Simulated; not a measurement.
Method: DFT PBE, scalar-relativistic, plane waves, PAW.

Settings: cutoff 420 eV, Γ-centred mesh 10×10×6 on the computed 4-atom cell, Gaussian smearing of 0.10 eV; no spin polarisation.

Structure with the computed forces (eV/Å) in the last three columns:

```xyz
4
Lattice="4.3291 0.0000 0.0000 0.0000 4.3291 0.0000 0.0000 0.0000 6.6376" Properties=species:S:1:pos:R:3:forces:R:3 pbc="T T T" pressure_GPa=2.02
Mg    0.0000    0.0000    0.0000    0.0000    0.0000    0.0000
Ge    2.1646    2.1646    3.3188    0.0000    0.0000    0.0000
Sb    0.0000    2.1646    1.7869    0.0000    0.0000   -0.5530
Sb    2.1646    0.0000    4.8507    0.0000    0.0000    0.5530
```

Stress tensor (GPa, compression positive):

```
2.17 0.00 0.00
0.00 2.17 0.00
0.00 0.00 1.70
```

The PBE single point behind this (4 atoms in its input) took 58 s (wall time) on one thread (processor not recorded). The program was a development build.
